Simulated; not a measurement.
Starting cell, MoSe$_{2}$ (2H-MoS2 type, space group P6_3/mmc):

```yaml
crystal:
  lattice:
    - [3.22765, 0.00000, 0.00000]
    - [-1.61383, 2.79523, 0.00000]
    - [0.00000, 0.00000, 12.34574]
  atoms:
    - { symbol: Mo, position: [0.33333, 0.66667, 0.25000] }
    - { symbol: Mo, position: [0.66667, 0.33333, 0.75000] }
    - { symbol: Se, position: [0.33333, 0.66667, 0.61469] }
    - { symbol: Se, position: [0.66667, 0.33333, 0.11469] }
    - { symbol: Se, position: [0.66667, 0.33333, 0.38531] }
    - { symbol: Se, position: [0.33333, 0.66667, 0.88531] }
```

In this cell atom 6 (Se, nearest neighbour Mo at 2.503 Å; its periodic images, 3.2 Å or more away, move with it) is moved by s along Cartesian z, unit vector (0.000, 0.000, 1.000); all other atoms and the cell stay fixed.

Computed with PBEsol-D3(BJ) (plane waves to 420 eV, PAW, scalar-relativistic). k mesh 9×9×3 (Γ-centred), Fermi-Dirac smearing 0.05 eV. E stands for the smeared free energy. As the smearing reaches across the gap at some points, energies and forces of such displacements shift with the k mesh and the smearing. MoSe2 is run without spin polarisation. MoSe2 was relaxed with its symmetry unable to fall. The PAW data are the program's earlier set. The zero of ΔE is the undisplaced structure. The last digit holds for this mesh only.

```tsv
s (Å)	ΔE (meV/cell)
-0.750	6014.6
-0.600	withheld
-0.450	2155.7
-0.300	902.7
-0.150	204.0
0.000	0.0
0.150	161.1
0.300	569.1
0.450	1129.5
0.600	1771.7
0.750	2453.5
```

Task: Fit a polynomial form (powers 2, 3, 4) to the given rows and predict ΔE at s = -0.600.

Result: Least squares on the 10 given rows: ΔE = (8181)·s² + (-4338)·s³ + (-1199)·s⁴, in meV/cell with s in Å; root-mean-square residual 68.68 meV/cell. At -0.600 the fit gives 3726.8 meV/cell; the calculation gives 3877.9 meV/cell, so the interpolation is off by -151.1 (-3.9 %). The quadratic term alone would give 2945.2 meV/cell.

(A displaced cell: forces are minus the slopes of the energy, force constants its curvatures, and phonons follow from these.)
